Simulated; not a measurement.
ZnO:
```yaml
crystal:
  lattice:
    - [0.00000, 2.16496, 2.16496]
    - [2.16496, 0.00000, 2.16496]
    - [2.16496, 2.16496, 0.00000]
  atoms:
    - { symbol: Zn, position: [0.50000, 0.50000, 0.50000] }
    - { symbol: O, position: [0.00000, 0.00000, 0.00000] }
```

Cartesian axes are those of the cell as given.

Q: Give the high-frequency dielectric tensor and the Born effective charge tensors of the independent atoms from DFPT, DFT-PBE with PAW potentials.

A: 
ε∞:
```
5.56  0.00  0.00
0.00  5.56  0.00
0.00  0.00  5.56
```
Z* of atom 1 (Zn), rows: field, columns: displacement, in e:
```
2.44  0.00  0.00
0.00  2.44  0.00
0.00  0.00  2.44
```
Z* of atom 2 (O), rows: field, columns: displacement, in e:
```
-2.44   0.00   0.00
 0.00  -2.44   0.00
 0.00   0.00  -2.44
```

Static charges for comparison (Bader): Zn1 +1.26, O2 -1.26 e. Born charges measure polarisation by displacement and can exceed these by far.

Space group Fm-3m (rock salt). This is a known high-pressure phase of the composition, computed here at zero pressure and temperature. The cell was relaxed with PBE under the symmetry of its start; phonons on a q-mesh show no instability.

Potentials: the later of the program's two PAW sets.
